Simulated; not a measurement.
MnIr:
```xyz
4
Lattice="3.7773 0.0000 0.0000 0.0000 3.7773 0.0000 0.0000 0.0000 3.6001" Properties=species:S:1:pos:R:3 pbc="T T T"
Mn     1.8886     1.8886     1.8000
Ir     0.0000     1.8886     0.0000
Mn     0.0000     0.0000     1.8000
Ir     1.8886     0.0000     0.0000
```
The run started spin-polarised and ended antiferromagnetic, with opposite moments on the two Mn atoms of the cell.

Relaxed with PBEsol. Special points in fractions of this cell's reciprocal vectors: Γ (0.000, 0.000, 0.000); X (0.000, 0.500, 0.000); M (0.500, 0.500, 0.000); Z (0.000, 0.000, 0.500); R (0.000, 0.500, 0.500); A (0.500, 0.500, 0.500).

Problem. List the band energies nearest the Fermi level at these points for PBEsol in a plane-wave PAW code.

Solution. In eV from the Fermi level; about four levels below and three above (degenerate sets whole), none deeper than 8.9 eV; points with the same levels are listed once.

| k | below | above |
|---|---|---|
| Γ ↑ | -2.59 -2.59 -2.06 -0.70 -0.69 | 0.84 1.05 1.05 |
| X ↑ | -1.41 -1.40 -1.40 -0.46 | 0.27 0.49 0.67 |
| M ↑ | -1.97 -1.75 -0.76 -0.63 | 0.15 0.15 0.50 |
| Z ↑ | -1.40 -1.40 -0.82 -0.16 -0.16 | 0.36 0.56 0.84 |
| R ↑ | -1.73 -1.73 -1.07 -1.07 | 0.56 0.75 0.95 |
| A ↑ | -0.43 -0.43 -0.37 -0.15 | 0.78 0.78 0.90 |

Space group P4/mmm. The first step of the workflow began from a Materials Project structure, measured or hypothetical; the Crystallography Open Database files this formula in space group No. 123, but the cells were not matched. Whether it is the stable phase at ambient conditions was not checked. The PBEsol relaxation kept the symmetry of its start, as lowered by the spin order; its stability against distortions is not shown here. Spin order of the final state: antiferromagnetic, chosen from 5 collinear starts compared on coarse meshes (ties went to the first, and starts can fall back to one state), not a proven ground state. Point labels and valley counts follow the cell and symmetry of the run, lower than the named group. Scalar-relativistic: spin–orbit coupling is off unless named, which matters more the heavier the elements.

Potentials: the later of the program's two PAW sets.
